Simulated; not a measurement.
# Computed properties of YNbN₃

YNbN₃ (cubic perovskite, Pm-3m), a = b = c = 4.0108 Å, α = β = γ = 90.00°.

Space group Pm-3m (No. 221), cubic perovskite; conventional cell a = b = c = 4.011 Å, α = β = γ = 90.00°.

Method: DFT-PBEsol with PAW potentials. The cell and atoms are relaxed at this level. Other levels are named where they apply.

**Cell and energy**

* **Volume per atom**: 12.90 Å³
* **Density**: 5.76 g/cm³
* **Formation energy from the elements (no fitted shifts)**: -0.82 eV/atom

**Electronic structure**

- Electronic character: metallic (no gap)
- Density of states at the Fermi level: 0.53 states/eV per atom (mean over ±0.08 eV)
- Gap with spin–orbit coupling: none (metallic)

**Magnetism**

* **Magnetic order**: non-magnetic (starting moments vanished)

**Mechanics**

* **Bulk modulus (Birch–Murnaghan fit)**: 207 GPa
* **Pressure derivative B′**: 4.1
* **Elastic constants (relaxed ions, GPa)**: C11 = 432, C12 = 99.0, C44 = 55.3
* **Mechanical stability**: stable (all eigenvalues of C positive)
* **Hill bulk and shear moduli**: 210 and 87.5 GPa
* **Young's modulus**: 231 GPa
* **Poisson's ratio**: 0.32
* **Debye temperature from the elastic constants**: 554 K

**Phonons**

Highest zone-centre frequency: 694 cm⁻¹
Zone-centre stability: unstable, softest mode 304i cm⁻¹

The start of the workflow was typed in or built on a structure type; neither database checked (COD, Materials Project) lists it. Its standing as an ambient phase is unchecked. Symmetry was held in the PBEsol relaxation. The workflow began spin-polarised and lost its moments. As this level gives no gap, shear constants depend on the k-mesh and smearing (Fermi–Dirac, 0.1 eV here). As this level gives no gap, phonon frequencies hold no LO–TO term and depend on the k-mesh and smearing (Fermi–Dirac, 0.1 eV here). The references are the lowest solids computed at this level, not always the standard phases (solids in place of the gases). Spin–orbit coupling is left out wherever it is not named.

Potentials: the later of the program's two PAW sets.
